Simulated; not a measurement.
Relaxed Cs2SnI6 (K2PtCl6 type, space group Fm-3m):

```
Cs2SnI6
1.0
    0.00000     6.01654     6.01654
    6.01654     0.00000     6.01654
    6.01654     6.01654     0.00000
Cs Sn I
2 1 6
Direct
  0.25000   0.25000   0.25000
  0.75000   0.75000   0.75000
  0.00000   0.00000   0.00000
  0.75807   0.24193   0.24193
  0.24193   0.75807   0.75807
  0.24193   0.75807   0.24193
  0.75807   0.24193   0.75807
  0.24193   0.24193   0.75807
  0.75807   0.75807   0.24193
```

The atoms are displaced by Q × the pattern below (from a DFPT mode at Γ, largest move 1; Q in Å), at fixed cell. It is one choice among 2 degenerate patterns.

| atom | x | y | z |
|---|---|---|---|
| I4 | -0.354 | 0.000 | 0.000 |
| I5 | 0.354 | 0.000 | 0.000 |
| I6 | 0.000 | -0.646 | 0.000 |
| I7 | 0.000 | 0.646 | 0.000 |
| I8 | 0.000 | 0.000 | 1.000 |
| I9 | 0.000 | 0.000 | -1.000 |

Atoms not listed stay in place.

These are PBE (plane waves to 420 eV, PAW, scalar-relativistic) values and carry that method's errors. k mesh 5×5×5 (Γ-centred), Fermi-Dirac smearing 0.05 eV. The energy includes the smearing's −TS. Cs2SnI6 was relaxed with its symmetry unable to fall. Spin-orbit coupling is left out, though I is heavy. The relaxed volume of Cs2SnI6 is well above the measured one; the method has no dispersion term. ΔE is measured from the undisplaced structure.

```json
[
 {"Q (Å)": "-0.1000", "ΔE (meV/cell)": "58.6"},
 {"Q (Å)": "-0.0833", "ΔE (meV/cell)": "40.2"},
 {"Q (Å)": "-0.0667", "ΔE (meV/cell)": "25.4"},
 {"Q (Å)": "-0.0500", "ΔE (meV/cell)": "14.1"},
 {"Q (Å)": "-0.0333", "ΔE (meV/cell)": "withheld"},
 {"Q (Å)": "-0.0167", "ΔE (meV/cell)": "1.5"},
 {"Q (Å)": "0.0000", "ΔE (meV/cell)": "0.0"},
 {"Q (Å)": "0.0167", "ΔE (meV/cell)": "1.5"},
 {"Q (Å)": "0.0333", "ΔE (meV/cell)": "5.9"},
 {"Q (Å)": "0.0500", "ΔE (meV/cell)": "13.3"},
 {"Q (Å)": "0.0667", "ΔE (meV/cell)": "23.4"},
 {"Q (Å)": "0.0833", "ΔE (meV/cell)": "36.2"},
 {"Q (Å)": "0.1000", "ΔE (meV/cell)": "51.7"}
]
```

Task: Fit a polynomial form (powers 2, 3, 4) to the given rows and predict ΔE at Q = -0.0333.

Result: Least squares on the 12 given rows: ΔE = (5466)·Q² + (-3445)·Q³ + (4980)·Q⁴, in meV/cell with Q in Å; root-mean-square residual 0.03 meV/cell. At -0.0333 the fit gives 6.2 meV/cell; the calculation gives 6.2 meV/cell, the same to the digits shown. The quadratic term alone would give 6.1 meV/cell.

(A displaced cell: forces are minus the slopes of the energy, force constants its curvatures, and phonons follow from these.)
